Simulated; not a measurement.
The start is a generated cell, La built in the AFLOW prototype A_hP6_194_h (as in C). A full variable-cell relaxation at zero pressure is run with PBE (plane waves to 420 eV, PAW, scalar-relativistic). The first steps use a coarse 5×5×8 k-mesh.

Input geometry:
```
La
1.0
    7.69403     0.00000     0.00000
   -3.84702     6.66323     0.00000
    0.00000     0.00000     4.37708
La
6
Direct
  0.44799   0.89598   0.25000
  0.55201   0.44799   0.75000
  0.10402   0.55201   0.25000
  0.55201   0.10402   0.75000
  0.44799   0.55201   0.25000
  0.89598   0.44799   0.75000
```

Energy released: about 1.5 eV/atom
Volume change: +18.7 %, from 37.40 to 44.38 Å³/atom
Shortest distances (start → end): The closest pairs of elements (up to four, under 3.6 Å), start → end: La–La 2.59 → 3.28 Å
Band gap at the end: zero (metallic)
Optimiser moves: 22

The end point of the relaxation:

Space group P6/mmm (No. 191); a = 6.8459 Å, b = 6.8459 Å, c = 3.2801 Å, α = 90.00°, β = 90.00°, γ = 120.00°

```tsv
atom	site	symmetry	x	y	z
La	3g	mmm	0.5000	0.5000	0.5000
```

Final values are on a 8×8×14 k-mesh of the relaxed cell. The start holds a very short contact (La–La 2.59 Å). No spin polarisation in the result. A magnetic state may lie lower.

The run could not lose the symmetry of its start: the end is stationary, and may be a saddle point rather than a minimum.

The relaxed structure here is a generated cell of La: the first start was made by placing the elements on the sites of a structure type, and the end was not matched to a known phase here, so it may be hypothetical. Known forms of La include space group No. 194.
